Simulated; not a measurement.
Relaxed structure of HfCl4 on the (110) surface of Mo, one molecule per 62.4 Å² (the molecule's atoms stand last):

```
CELL_PARAMETERS angstrom
8.13254 0.00000 0.00000
-2.71085 7.66743 0.00000
0.00000 0.00000 25.10570
ATOMIC_POSITIONS crystal
Mo 0.16667 0.16667 0.31865
Mo 0.16667 0.50000 0.31865
Mo 0.16667 0.83333 0.31865
Mo 0.50000 0.16667 0.31865
Mo 0.50000 0.50000 0.31865
Mo 0.50000 0.83333 0.31865
Mo 0.83333 0.16667 0.31865
Mo 0.83333 0.50000 0.31865
Mo 0.83333 0.83333 0.31865
Mo 0.33333 0.33257 0.40263
Mo 0.33346 0.66770 0.40481
Mo 0.33322 0.00039 0.40517
Mo 0.66770 0.33249 0.40457
Mo 0.66907 0.66956 0.40320
Mo 0.66567 0.00004 0.40501
Mo 0.00098 0.33187 0.40462
Mo 0.00055 0.66522 0.40447
Mo 0.99908 0.99812 0.40367
Mo 0.50348 0.50220 0.48922
Mo 0.49302 0.83875 0.49055
Mo 0.50114 0.17612 0.49692
Mo 0.84096 0.49323 0.48899
Mo 0.83189 0.82788 0.48773
Mo 0.83110 0.16991 0.48957
Mo 0.17085 0.49576 0.49551
Mo 0.17039 0.82957 0.49040
Mo 0.16541 0.16337 0.49402
Hf 0.34992 0.35190 0.58162
Cl 0.55082 0.18646 0.59921
Cl 0.16828 0.53906 0.59713
Cl 0.09419 0.08558 0.59158
Cl 0.61274 0.70684 0.56871
```

All numbers below come from DFT PBE+D3(BJ), scalar-relativistic, plane waves, PAW. Cutoff 420 eV; k points 3×3×1 on the computed 32-atom cell (Γ-centred); Gaussian smearing, width 0.10 eV; no spin polarisation. The cell repeats along c with a dipole correction in the vacuum.

The slab and the molecular layer are also computed alone at these places. These parts run without spin polarisation, which overstates interaction and deformation alike where bonds are broken.

Q: How does the adsorption energy per molecule split into interaction and deformation?

A: E_ads = -3.809 eV: interaction of the rigid parts -7.856 eV, deformation of the slab +0.335 eV, deformation of the molecule with its lateral interactions +3.712 eV.

Q: How much charge moves across the plane at z = 13.38 Å, midway between slab and molecule?

A: About 0.04 electrons a cell move down to the slab; half the integral of |Δρ| is 2.07 e.

Q: How does the density difference (whole less rigid parts, positive where electrons gather), summed over the plane, run along c?

A: (z (Å), Δρ (e/Å)): (6.14, 0.002), (6.28, 0.001), (6.42, 0.000), (6.69, -0.002), (6.83, -0.003), (6.97, -0.003), (7.11, -0.001), (7.25, 0.005), (7.39, 0.011), (7.67, -0.005), (7.81, -0.027), (7.95, -0.039), (8.09, -0.031), (8.23, -0.011), (8.37, 0.005), (8.65, 0.007), (8.79, 0.000), (8.93, -0.010), (9.07, -0.023), (9.21, -0.033), (9.34, -0.034), (9.62, 0.017), (9.76, 0.049), (9.90, 0.058), (10.04, 0.044), (10.18, 0.027), (10.46, 0.034), (10.60, 0.044), (10.74, 0.045), (10.88, 0.037), (11.02, 0.022), (11.16, 0.002), (11.44, -0.032), (11.58, -0.037), (11.72, -0.044), (11.86, -0.037), (11.99, 0.000), (12.13, 0.050), (12.41, 0.009), (12.55, -0.068), (12.69, -0.114), (12.83, -0.101), (12.97, -0.022), (13.11, 0.121), (13.39, 0.496), (13.53, 0.605), (13.67, 0.591), (13.81, 0.438), (13.95, 0.181), (14.23, -0.370), (14.37, -0.544), (14.51, -0.621), (14.64, -0.596), (14.78, -0.455), (14.92, -0.212), (15.20, 0.179), (15.34, 0.184), (15.48, 0.115), (15.62, 0.036), (15.76, -0.019), (15.90, -0.046), (16.18, -0.045), (16.32, -0.036), (16.46, -0.027), (16.60, -0.018), (16.74, -0.012), (16.88, -0.008), (17.16, -0.002), (17.30, -0.001), (17.43, 0.000)

Wall-clock times, where recorded: PBE+D3(BJ) cell relaxation, 1.8 s on 4 threads; PBE+D3(BJ) single point (3 runs, 5 to 32 atoms), 5.1 to 55 s each on 8 threads; PBE+D3(BJ) relaxation (4 runs, 5 to 32 atoms), 11 s to 30 min each on 4 to 8 threads. They ran on various Arm Neoverse and Intel Xeon processors. Launch command of the longest: `dft run input.yaml --threads 8 --pin off --max-ram 20480MiB --backend cpu --events-out ev --progress --plain --runs-dir out`. Each time covers all that its run computed. The hosts were shared, so the times are rough. The program was a development build.
